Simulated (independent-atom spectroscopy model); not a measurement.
**Electron backscattering and penetration of GaN**

Material: GaN, density 6.15 g/cm³ (nominal value). Simulated by single-scattering Monte Carlo in a thick homogeneous target (6000 tracks per energy, so values carry statistical noise): Dirac partial-wave elastic cross sections of free atoms and continuous slowing down by the Joy-Luo formula, without straggling or secondary electrons. Tracks are followed down to 3 % of the beam energy or 100 eV, whichever is larger.

Input settings:

```yaml
task: "sem"
elements: ["Ga", "N"]
counts: [1, 1]
density: 6.15   # g/cm^3
beam_energy: [25, 30, 50]   # keV
tilt: 70   # deg
```

Beam tilt 70° from the normal.

```
beam (keV)  backscatter coefficient  mean exit energy / beam energy  depth holding 99 % of tracks (nm)  median deposition depth (nm)  radius holding 90 % of exits (nm)
        25                     0.57                            0.81                               1900                           480                               1200
        30                     0.58                            0.81                               2600                           660                               1600
        50                     0.56                            0.82                               6100                          1600                               3800
```

Run: 2.0 s of CPU time on 1 thread of Intel(R) Xeon(R) Processor @ 2.60GHz (shared host), peak memory 0.87 GiB.
